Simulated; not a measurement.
Input file for the program:

Input:
```yaml
crystal:
  lattice:
    - [1.4051604797, -4.8911783685, 0.0]
    - [1.4051604797, 4.8911783685, 0.0]
    - [0.0, 0.0, 4.3807047759]
  atoms:
    - { symbol: W, position: [0.6590928979, 0.3409071021, 0.25] }
    - { symbol: Ru, position: [0.9126089839, 0.0873910161, 0.25] }
    - { symbol: W, position: [0.3409071021, 0.6590928979, 0.75] }
    - { symbol: Ru, position: [0.0873910161, 0.9126089839, 0.75] }
kpoints:
  mp_grid: { grid: [15, 15, 9] }
hamiltonian:
  xc: r2scan
  pseudopotentials: { kind: paw }
scf:
  occupations: { method: gaussian, width: 0.1 }
relax:
  f_tol: 0.002
  max_steps: 60
  cell: { stress_tol: 0.015 }
output: { eigenvalues: true }
```

Output (shortened):

```
Pseudopotential: W, paw, valence charge 14
Pseudopotential: Ru, paw, valence charge 16
Functional definition: r2SCAN
Crystal: 4 atoms, lattice volume = 60.216 Å³
Basis set: ecut = 500 eV, 1531 PW (Γ), exchange–correlation on 160×160×128 points (64 copies of the dense FFT grid, shifted against one another)
Bands: 36, of which v1, the nominal top of the filled ones, is band 30 counted from 1 (29 counted from 0)
Symmetry: 8 space group operations
Space group: Cmcm (ITA 63), of the structure as read, at distance tolerance 3.9e-5 Å
k-points: 320 of 2025
SCF 1 converged in 8 iterations: F = -32575.191339 eV  dr2 = 5.90e-9
relax step   1: F+E_penalty+E_count = -32575.19133873 eV  Δ(F+E_penalty+E_count) = +0.000e0 eV  max|allowed force component| = 5.707e-2 eV/Å  Δτ_max = 0.0000 Å  P = -0.079 GPa  Ω = 60.216 Å³  (8 SCF iters, dr2 threshold 1.00e-7 eV, accepted)
Crystal: 4 atoms, lattice volume = 60.174 Å³
Basis set: ecut = 500 eV, 1525 PW (Γ), exchange–correlation on 160×160×128 points (64 copies of the dense FFT grid, shifted against one another)
SCF 2 converged in 6 iterations: F = -32575.191357 eV  dr2 = 3.30e-8
relax step   2: F+E_penalty+E_count = -32575.19135652 eV  Δ(F+E_penalty+E_count) = -1.780e-5 eV  max|allowed force component| = 3.897e-2 eV/Å  Δτ_max = 0.0109 Å  P = +0.120 GPa  Ω = 60.174 Å³  energy of the carried Pulay correction = +2.637e-5 eV  (6 SCF …
Crystal: 4 atoms, lattice volume = 60.201 Å³
Basis set: ecut = 500 eV, 1533 PW (Γ), exchange–correlation on 160×160×128 points (64 copies of the dense FFT grid, shifted against one another)
the search or the solves at the SCF's close seem to have found levels that the self-consistency loop had missed (the run counts 1) …
SCF 3 converged in 10 iterations: F = -32575.192021 eV  dr2 = 4.49e-13
relax step   3: F+E_penalty+E_count = -32575.19202137 eV  Δ(F+E_penalty+E_count) = -6.826e-4 eV  max|allowed force component| = 6.174e-3 eV/Å  Δτ_max = 0.0059 Å  P = -0.015 GPa  Ω = 60.201 Å³  energy of the carried Pulay correction = +9.619e-6 eV  (10 SCF iters, accepted)
Crystal: 4 atoms, lattice volume = 60.202 Å³
SCF 4 converged in 6 iterations: F = -32575.192025 eV  dr2 = 3.74e-10
relax step   4: F+E_penalty+E_count = -32575.19202495 eV  Δ(F+E_penalty+E_count) = -3.578e-6 eV  max|allowed force component| = 2.184e-3 eV/Å  Δτ_max = 0.0003 Å  P = -0.030 GPa  Ω = 60.202 Å³  energy of the carried Pulay correction = +8.987e-6 eV  (6 SCF …
Crystal: 4 atoms, lattice volume = 60.187 Å³
SCF 5 converged in 6 iterations: F = -32575.192035 eV  dr2 = 7.54e-10
relax step   5: F+E_penalty+E_count = -32575.19203490 eV  Δ(F+E_penalty+E_count) = -9.958e-6 eV  max|allowed force component| = 6.975e-4 eV/Å  Δτ_max = 0.0003 Å  P = +0.043 GPa  Ω = 60.187 Å³  energy of the carried Pulay correction = +1.861e-5 eV  (6 SCF …
Crystal: 4 atoms, lattice volume = 60.195 Å³
SCF 6 converged in 5 iterations: F = -32575.192031 eV  dr2 = 3.45e-9
relax step   6: F+E_penalty+E_count = -32575.19203059 eV  Δ(F+E_penalty+E_count) = +4.315e-6 eV  max|allowed force component| = 1.984e-4 eV/Å  Δτ_max = 0.0001 Å  P = -0.002 GPa  Ω = 60.195 Å³  energy of the carried Pulay correction = +1.308e-5 eV  (5 SCF …
Crystal: 4 atoms, lattice volume = 60.195 Å³
Basis set: ecut = 500 eV, 1533 PW (Γ), exchange–correlation on 160×160×144 points (64 copies of the dense FFT grid, shifted against one another)
SCF 7 converged in 5 iterations: F = -32575.192021 eV  dr2 = 7.77e-13
relax step   7: F+E_penalty+E_count = -32575.19202109 eV  Δ(F+E_penalty+E_count) = +9.495e-6 eV  max|allowed force component| = 1.686e-4 eV/Å  Δτ_max = 0.0000 Å  P = -0.002 GPa  Ω = 60.195 Å³  stress off target by 6.07e-3 GPa  SCF on the basis re-selected at …
SCF converged after 5 iterations
Stability not checked: this state was not tested for a lower state beside it, because too few of the mixer's solves of this state at the end of the SCF gave a …
Free energy (F): -32575.192021 eV
Harris-Foulkes:  -32575.192021 eV  (|F-HF|=7.28e-12)
Internal energy: -32575.176024 eV  (E = F + TS)
E sigma→0 (E₀):  -32575.184023 eV
Entropy (-TS):   -0.015997 eV (-3.999 meV/atom)
Fermi energy:    22.223814 eV
--- Per-component energies (eV) ---
  E_band       = -365.031373
  E_kinetic    = 1930.216604
  E_local      = -3958.115587  (includes V_loc(G=0)·N_el)
  E_nonlocal   = 689.120226
  E_hartree    = 1343.161671
  E_xc         = -866.206429
  E_vxc        = -1053.630256  (∫ρ·V_xc dr)
  E_paw        = -24144.419873  (= ΣΔE_a)
  E_vpaw       = -723.658376  (= ΣTr[D̂ρ^β])
  E_aug_tail   = 0.000086  (compensation charges beyond the density's cutoff)
  E_vtau       = 64.712584  (kinetic-family band-sum trace: ∫τ·v_τ [+ j·A + Jᵃ·Aᵃ] dr)
  E_ewald      = -7567.134913
  E_core_change = -1.797809  (= ΣΔE_core)
  E_smearing   = -0.015997  (= −TS)
  E_closure    =  0.000000  (closes the sum)
  Σ components = -32575.192021   (vs F -32575.192021, Δ=0.00e0)
--- Forces (eV/Å), atoms counted from 1 ---
  atom   1  W      0.00000000    -0.00013454     0.00000000
  atom   2  Ru     0.00000000     0.00016859     0.00000000
  atom   3  W      0.00000000     0.00013454     0.00000000
  atom   4  Ru     0.00000000    -0.00016859     0.00000000
  max |Σ_I F_I| component: 0.0 eV/Å
--- Stress (GPa, compression-positive) ---
       -0.006070       0.000000       0.000000
        0.000000       0.001803       0.000000
        0.000000       0.000000      -0.001994
  P = ⅓ Tr σ = -0.0021 GPa (-0.021 kbar)
--- Band table (eV; the first three rows and the last of 320) ---
  k-point 0: bands = ["-53.8565", "-53.8216", "-52.5528", "-52.5260", "-22.0495", "-22.0042", "-21.8564", "-21.7699", "-21.4994", "-21.4593", "-17.4790", "-17.4522", "-17.3260", "-17.3038", "-17.0243", "-16.9658", "13.1267", "15.7992", "16.6995", "17.2944", …
  k-point 1: bands = ["-53.8551", "-53.8223", "-52.5524", "-52.5273", "-22.0452", "-22.0112", "-21.8532", "-21.7628", "-21.4978", "-21.4601", "-17.4854", "-17.4491", "-17.3235", "-17.3146", "-17.0234", "-16.9684", "13.2747", "15.7644", "16.5494", "17.3468", …
  k-point 2: bands = ["-53.8510", "-53.8243", "-52.5513", "-52.5309", "-22.0374", "-22.0257", "-21.8406", "-21.7495", "-21.4932", "-21.4625", "-17.4980", "-17.4441", "-17.3395", "-17.3204", "-17.0204", "-16.9755", "13.6999", "15.6836", "16.4803", "17.4418", …
  k-point 319: bands = ["-53.8349", "-53.8307", "-52.5512", "-52.5429", "-21.9853", "-21.9814", "-21.7736", "-21.7569", "-21.4815", "-21.4727", "-17.5635", "-17.5495", "-17.3650", "-17.3631", "-17.0030", "-16.9953", "15.9625", "16.2115", "16.9410", "17.1709", …
--- Relaxed structure (6 steps of the walk, 5 accepted, 1 SCFs on fresh bases) ---
  F+E_penalty+E_count = -32575.19202109 eV   max|allowed force component| = 1.686e-4 eV/Å   (the final SCF, on the basis selected at the relaxed cell)
  cell:  # Å, volume = 60.1954 Å³
    - [1.4034529714471564, -4.8862325585501045, 0.0]
    - [1.4034529714471564, 4.8862325585501045, 0.0]
    - [0.0, 0.0, 4.388958269220412]
  atoms:
    - { symbol: W, position: [0.6584376416212216, 0.34156235837877835, 0.25] }
    - { symbol: Ru, position: [0.912431799237506, 0.087568200762494, 0.25] }
    - { symbol: W, position: [0.34156235837877835, 0.6584376416212216, 0.75] }
    - { symbol: Ru, position: [0.087568200762494, 0.912431799237506, 0.75] }
```

Cost: about 7 core-minutes (a rough figure) on shared cores.

The start of the workflow was typed in or built on a structure type; neither database checked (COD, Materials Project) lists it. Whether it is the stable phase at ambient conditions was not checked. The r²SCAN relaxation kept the symmetry of its start; its stability against distortions is not shown here. The run is not spin-polarised. Its formation energy is positive at this level, so the cell may be metastable or incomplete. Spin–orbit coupling is left out wherever it is not named.

Potentials: the later of the program's two PAW sets.

The program is a plane-wave DFT code.
